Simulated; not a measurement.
Theory: DFT PBE, scalar-relativistic, plane waves, PAW, and for the lanthanide a 4f-in-core norm-conserving potential. The final run on the 2-atom cell used 690 eV, a Γ-centred 12×12×12 mesh, 0.10 eV smearing and no spin polarisation.

The zero of energy is the elements' standard structures at the same level; no fitted shifts are applied.

Question: Find a candidate cubic metal with formula TmCd, with a formation energy near −0.34 eV/atom and a density near 9.34 g/cm³, in a cell of 2 atoms.

Answer: TmCd, space group Pm-3m (No. 221). Tm has 8 Cd at 3.19 Å and 6 Tm at 3.68 Å; Cd has 8 Tm at 3.19 Å and 6 Cd at 3.68 Å.

```xyz
2
Lattice="3.6844 0.0000 0.0000 0.0000 3.6844 0.0000 0.0000 0.0000 3.6844" Properties=species:S:1:pos:R:3 pbc="T T T"
Tm    0.0000    0.0000    0.0000
Cd    1.8422    1.8422    1.8422
```

- Volume per atom: 25.01 Å³
- Density: 9.34 g/cm³
- Formation energy: −0.34 eV/atom
- Gap on the 12×12×12 mesh of the 2-atom cell: 0 eV (a metal)

The cell was reached from a generator's guess, though it ends in a space group that the part of the Crystallography Open Database at hand lists for this formula. Other answers may fit too; this one was computed.

A structure relaxed within its symmetry needn't be a true minimum.

The lanthanide is trivalent by construction, without f bands, f moments or other valences. The reference runs of the other elements, and any phases without the lanthanide, used 420 eV, which shifts energies against them by under 10 meV/atom. The lanthanide's reference is the lowest of its hcp, dhcp and fcc cells.

Timing: of two of the runs behind this (PBE cell relaxation; inputs of 2 atoms), the shorter took 7 s of wall time and the longer 9.6 s, on one thread of Intel Xeon 6975P-C (Granite Rapids). Launch command: `dft run input.yaml --threads 1 --pin off --max-ram 2816MiB --backend cpu --events-out ev --progress --plain --runs-dir out`. The hosts were shared with other jobs. The program was a development build.
